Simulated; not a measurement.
At an interface, oxygen moves towards the element that binds it most strongly. Formation energy per oxygen atom ranks the binary oxides, and the reference for it cancels in every difference.

The reference row is α-quartz SiO2. Reaction per O atom: the row's oxide plus the reference's other element gives the reference oxide plus the row's element.

Where the numbers come from: ΔH_f: r²SCAN, 0 K, against the elements in the same set-up, no fitted corrections; the partner's electronegativity: pymatgen's element table.

Whether these are the forms stable at ambient conditions was not checked: Ti2O3 (corundum); Ti2O (anti-CdI2 type). Known as high-pressure phases, here at zero pressure: TiO2 (Pbcn, oP12). Spin–orbit coupling is left out unless named. No other phase of the formula is at hand at the same level beside Ti2O3 (corundum), Ti2O (anti-CdI2 type). ΔH_f counts from the lowest computed solid of each element, oxygen or nitrogen as a molecular crystal: O (C2/m, antiferromagnetic), Si (Fd-3m), Ti (P6/mmm, the ω phase, not the usual hcp one). Ti2O3 was run without spin polarisation or a Hubbard term.

| crystal | ΔH_f (eV/atom) | atoms per O | electronegativity of the partner (Pauling) |
|---|---|---|---|
| α-quartz SiO2, reference | −2.994 | 1.500 | 1.90 |
| Ti2O3 (corundum) | −3.140 | 1.667 | 1.54 |
| TiO2 (Pbcn, oP12) | −3.291 | 1.500 | 1.54 |
| Ti2O (anti-CdI2 type) | −1.966 | 3.000 | 1.54 |

Working rules: energy per O = ΔH_f × atoms per O; reaction energy = reference − row (positive: the row is not reduced all the way to its metal).

**Question.** Compute energy per O and reaction energy for Ti2O3 (corundum), showing the steps.

**Answer.** 
- energy per O: −3.140 × 1.667 = −5.234 eV
- reaction energy: (−4.491) − (−5.234) = 0.74 eV

**Question.** Put the candidates in order of reaction energy, most stable first.

**Answer.** The same steps for every row:

| crystal | energy per O (eV) | reaction energy (eV) |
|---|---|---|
| α-quartz SiO2, reference | −4.491 | 0.00 |
| Ti2O3 (corundum) | −5.234 | 0.74 |
| TiO2 (Pbcn, oP12) | −4.937 | 0.45 |
| Ti2O (anti-CdI2 type) | −5.898 | 1.41 |

By reaction energy (most stable first): Ti2O (anti-CdI2 type) (1.41 ± 0.12), Ti2O3 (corundum) (0.74 ± 0.071), TiO2 (Pbcn, oP12) (0.45 ± 0.065), α-quartz SiO2 (0.00 ± 0.065). The ± follows from allowances picked for this note (ΔH_f 0.04 eV/atom, 0.025 eV on the figure itself), carried to first order and added in quadrature, each row's own inputs moving alone; ≈ joins neighbours closer than their two ± added in quadrature. On this figure 3 of 3 candidates do clearly better than the reference.

Not reduced all the way to the metal by the reference's element: Ti2O3 (corundum), TiO2 (Pbcn, oP12), Ti2O (anti-CdI2 type) (the elements of such rows can in turn scavenge oxygen from α-quartz SiO2). Reduced: none.

Lower oxides of the row's element, ternary and intermetallic products and entropy are ignored and can undo a positive result. Uncorrected formation energies carry the functional's error for the molecule, which cancels in the reaction energy. Phases over 50 meV/atom above the lowest one at hand were not drawn (by r²SCAN where it compared them, else by the largest value; a layered or molecular lowest phase counts only with a dispersion term); other phases could lie lower still. Rows were sampled with a lean to familiar crystals, related or not, whatever their agreement with measurement; tables with many equal figures were not kept. Limits of the draw: ΔH_f under −0.1 eV/atom; for ΔH_f, runs without a dispersion term, no Mn. As a rule kept out of such tables: 4f compounds, cells found unstable in the tests at hand, cells close to a higher symmetry, and runs set to a pressure or over 12 % in volume from the crystal's fullest run.
